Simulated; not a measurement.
Task: Each is relaxed and computed with r²SCAN in a plane-wave PAW code. Which is the only one with a gap?
A. HfBeSi, P6_3/mmc (Hf on 2a, Be on 2c, Si on 2d)
B. CeCoSi, P4/nmm (Ce on 2c, Co on 2a, Si on 2c)
C. SiO2, Cmce (Si on 4a, O on 8f)
D. Nb5Si3, I4/mcm (Nb on 16l, Nb on 4c, Si on 8h, Si on 4a)

Result: C, SiO2, Cmce (Si on 4a, O on 8f). SiO2: gap 7.32 eV (indirect); HfBeSi: metal; Nb5Si3: metal; CeCoSi: metal. The 4f shell is in the valence, and the state reached may lie above the lowest one. Spin orders computed, not proven ground states: CeCoSi, P4/nmm (Ce on 2c, Co on 2a, Si on 2c) ferrimagnetic. Hypothetical cell built from a structure prototype, not the usual ambient phase: SiO2, Cmce (Si on 4a, O on 8f). Standing as an ambient phase not checked: HfBeSi, P6_3/mmc (Hf on 2a, Be on 2c, Si on 2d); Nb5Si3, I4/mcm (Nb on 16l, Nb on 4c, Si on 8h, Si on 4a); CeCoSi, P4/nmm (Ce on 2c, Co on 2a, Si on 2c). Perhaps ordered models of mixed-site phases: HfBeSi, P6_3/mmc (Hf on 2a, Be on 2c, Si on 2d). Unstable at this level: SiO2, Cmce (Si on 4a, O on 8f). All cells were relaxed under the symmetry of their starts (and spin orders); stability against distortions was not tested throughout. Rows with no word on spin ran without spin polarisation. No Hubbard U is applied. Spin–orbit coupling is left out wherever it is not named.

Potentials: the later of the program's two PAW sets.
